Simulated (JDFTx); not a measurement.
| Quantity | Value |
|---|---|
| surface | Tl(100) |
| bulk | Tl, Im-3m, lattice of mp-39 (not re-optimised) |
| slab | 6 atoms in 6 planes, 1x1, 9.8 Å between the outermost planes |
| in-plane cell | 3.912 × 3.912 Å, 15.30 Å² |
| cell height | 25.8 Å |
| sampling | 6×6×1 k mesh, Fermi smearing 0.01 Ha, no spin polarisation |

This isn't the element's usual form at ambient conditions.

All numbers are PBE, GBRV ultrasoft potentials, plane waves to 20/100 Ha results from a modified build of JDFTx, not measurements. Vacuum. The outer atoms relax from bulk positions, keeping the cell's symmetry; the lattice is not PBE's own optimum in this code, and that strain can shift the moves by a few hundredths of an ångström. Input:

```
lattice \
  7.3925897023 0.0000000000 0.0000000000 \
  0.0000000000 7.3925897023 0.0000000000 \
  0.0000000000 0.0000000000 48.7549340153
coords-type Lattice
ion Tl 0.5000000000 0.5000000000 -0.1895343990 1
ion Tl 0.0000000000 0.0000000000 -0.1137206400 0
ion Tl 0.5000000000 0.5000000000 -0.0379068800 0
ion Tl 0.0000000000 0.0000000000 0.0379068800 0
ion Tl 0.5000000000 0.5000000000 0.1137206400 0
ion Tl 0.0000000000 0.0000000000 0.1895343990 1
ion-species pseudo/tl_pbe_v1.2.upf
elec-cutoff 20 100
elec-ex-corr gga-PBE
coulomb-interaction Slab 001
coulomb-truncation-embed 0 0 0
kpoint-folding 6 6 1
elec-smearing Fermi 0.01
lcao-params 10
elec-n-bands 52
electronic-scf nIterations 100 energyDiffThreshold 1e-07
ionic-minimize nIterations 10 energyDiffThreshold 1e-5 knormThreshold 4e-4
dump-name vac.$VAR
dump End State Ecomponents EigStats BandEigs Forces ElecDensity IonicPositions Fillings Kpoints Dtot
```

Question: How far do the free atoms of the upper face move along the normal, and how much energy is released?

Answer: Tl (atom 6) 0.08 Å (positive: outward). The free energy falls by 0.009 eV per cell, 5 mJ/m².
